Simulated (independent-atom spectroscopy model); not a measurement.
**Angle-resolved photoemission from 0.41 nm Ga₂O₃ on Si**

Simulated: angle-resolved photoelectron peak ratio of a uniform film on a substrate, with effective attenuation lengths from TPP-2M inelastic mean free paths (nominal band gaps) corrected for elastic scattering by the single-scattering albedo, Dirac-Hartree-Slater cross sections, magic-angle geometry in the dipole approximation. Angles are from the surface normal. Film Ga₂O₃ (5.61 g/cm³) on Si (2.33 g/cm³), photon energy 5414.7 eV, peaks Ga 2s (film) and Si 1s (substrate).

Attenuation lengths: 5.51 nm for the film peak in the film, 4.87 nm for the substrate peak in the film and 6.42 nm in the substrate.

The ratio is R = R∞·[1 − exp(−d/(L_f cos θ))]/exp(−d/(L_s cos θ)), with L_f and L_s the first two lengths and R∞ = 0.5406 the ratio of the bulk signals, which holds the third.

```tsv
emission angle (°)	film/substrate ratio
0	0.0421
10	0.0428
20	0.0450
30	0.0490
40	0.0558
45	0.0608
50	0.0673
55	0.0761
```
